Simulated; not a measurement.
SiC:
```cif
data_C6Si6
_chemical_formula_sum 'Si6 C6'
_space_group_name_H-M_alt 'P63mc'
_space_group_IT_number 186
_space_group_name_Hall 'P 6c -2c'
_cell_length_a 3.07898
_cell_length_b 3.07898
_cell_length_c 15.10675
_cell_angle_alpha 90.000
_cell_angle_beta 90.000
_cell_angle_gamma 120.000
loop_
_atom_site_label
_atom_site_type_symbol
_atom_site_symmetry_multiplicity
_atom_site_Wyckoff_symbol
_atom_site_fract_x
_atom_site_fract_y
_atom_site_fract_z
_atom_site_occupancy
Si1 Si 2 b 0.66667 0.33333 0.33300 1
Si2 Si 2 b 0.33333 0.66667 0.16651 1
Si3 Si 2 a 0.00000 0.00000 0.49972 1
C1 C 2 a 0.00000 0.00000 0.37437 1
C2 C 2 b 0.66667 0.33333 0.20800 1
C3 C 2 b 0.33333 0.66667 0.04151 1
```

Relaxed with PBEsol.

Task: Give the optical modes at the zone centre with their infrared activity from DFPT, the unnamed program at the PBEsol level (PAW).

Result: Transverse frequencies, without the LO–TO term; a row sums one degenerate level.

| ω (cm⁻¹) | degeneracy | IR ((D/Å)²/amu) | activity | symmetry |
|---|---|---|---|---|
| 139 | 2 | 0.00 | IR-inactive | E2 |
| 144 | 2 | 0.00 | IR-inactive | E2 |
| 225 | 2 | 0.00 | IR-inactive | E1 |
| 230 | 2 | 0.01 | IR-inactive | E1 |
| 254 | 2 | 0.00 | IR-inactive | E2 |
| 276 | 1 | 0.00 | IR-inactive | B1 |
| 279 | 1 | 0.00 | IR-inactive | B1 |
| 496 | 1 | 0.12 | IR | A1 |
| 504 | 1 | 0.01 | IR-inactive | A1 |
| 602 | 1 | 0.00 | IR-inactive | B1 |
| 761 | 2 | 0.00 | IR-inactive | E2 |
| 764 | 2 | 0.26 | IR | E1 |
| 771 | 2 | 0.04 | IR | E1 |
| 778 | 1 | 125.91 | IR | A1 |
| 780 | 2 | 0.00 | IR-inactive | E2 |
| 781 | 2 | 0.00 | IR-inactive | E2 |
| 788 | 2 | 240.29 | IR | E1 |
| 824 | 1 | 0.00 | IR-inactive | B1 |
| 870 | 1 | 0.14 | IR | A1 |
| 875 | 1 | 0.07 | IR | A1 |
| 926 | 1 | 0.00 | IR-inactive | B1 |
| 933 | 1 | 0.00 | IR-inactive | B1 |

Task: How high does the top mode go among those that the LO–TO term moves?

Result: 955 cm⁻¹ for q along x, 955 cm⁻¹ for q along y, 949 cm⁻¹ for q along z.

Space group P6_3mc (6H polytype). The workflow started from a Materials Project entry (that database holds measured and hypothetical structures alike). Its sites differ from those of the usual phase in this space group: another stacking or structure type. Symmetry was held in the PBEsol relaxation; phonons on a q-mesh show no instability.

Potentials: the earlier of the program's two PAW sets. The files were generated under PBE; for other functionals the program regenerates the frozen cores, and for LDA and PBEsol the local potential too.
